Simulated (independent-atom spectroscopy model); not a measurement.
# Ion backscattering of ZnTcNiO₄

Material: ZnTcNiO₄, density 6.082 g/cm³ (from a DFT-relaxed cell). Calculated for a thin film: kinematic factor at the mean atomic weight, Rutherford cross section in the laboratory frame with L'Ecuyer screening, area = atoms × cross section. Energy loss, isotope splitting and nuclear resonances are left out, resolution is ideal, and atoms about as light as the ion give no peak.

Input settings:

```yaml
task: "rbs"
elements: ["Zn", "Tc", "Ni", "O"]
counts: [1, 1, 1, 4]
density: 6.082   # g/cm^3
ion: "He"
ion_energy: 2.0   # MeV
scattering_angle: 165   # deg
```

Conditions: 2 MeV ⁴He ions, scattering angle 165°.

```csv
energy (keV),assignment,relative intensity,kinematic factor,cross section (b/sr)
732,O,12.3,0.3659,0.0757
1529,Ni,42.3,0.7645,1.04
1572,Zn,48.6,0.7858,1.19
1703,Tc,100.0,0.8514,2.45
```
